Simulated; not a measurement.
Ti2Te2P:
```xyz
5
Lattice="1.8254 1.0539 9.9509 -1.8254 1.0539 9.9509 0.0000 -2.1078 9.9509" Properties=species:S:1:pos:R:3 pbc="T T T"
Ti     0.0000     0.0000    18.5764
Ti     0.0000     0.0000    11.2764
Te     0.0000     0.0000     6.8174
Te     0.0000     0.0000    23.0354
P      0.0000     0.0000     0.0000
```

Relaxed with r²SCAN. Special points in fractions of this cell's reciprocal vectors: Γ (0.000, 0.000, 0.000); T (0.500, 0.500, 0.500); H2 (0.826, 0.174, 0.500); H0 (0.500, -0.174, 0.174); L (0.500, 0.000, 0.000); S0 (0.337, -0.337, 0.000); S2 (0.663, 0.000, 0.337); F (0.500, 0.000, 0.500).

List the band energies nearest the Fermi level at these points for r²SCAN (plane waves, PAW).

In eV from the Fermi level; about four levels below and three above (degenerate sets whole), none deeper than 8.9 eV; points with the same levels are listed once.

```
k                           below           above
--  -----------------------------  --------------
Γ   -0.86 -0.86 -0.40 -0.10 -0.10  0.21 1.08 1.08
T         -0.84 -0.84 -0.10 -0.10  0.53 1.06 1.06
H2        -3.28 -2.83 -2.21 -2.18  0.96 0.96 1.06
L         -1.55 -1.35 -1.09 -0.82  1.37 1.40 1.41
S0        -3.28 -2.82 -2.22 -2.18  0.93 1.02 1.03
F         -2.31 -1.24 -0.95 -0.80  1.38 1.41 1.42
```

Space group R-3m. The workflow started from a Materials Project entry (that database holds measured and hypothetical structures alike); the Crystallography Open Database copy checked does not list it. Its standing as an ambient phase is unchecked. The cell was relaxed with r²SCAN under the symmetry of its start; whether a distortion lowers the energy is not shown. No spin polarisation was allowed. A crystal of weakly bound layers computed without a dispersion correction: the cell and the soft elastic constants depend strongly on that. With an odd number of electrons in the cell and no spin polarisation, the count alone makes it a metal. Spin–orbit coupling is left out wherever it is not named.

Potentials: the earlier of the program's two PAW sets. The files were generated under PBE; for other functionals the program regenerates the frozen cores, and for LDA and PBEsol the local potential too.
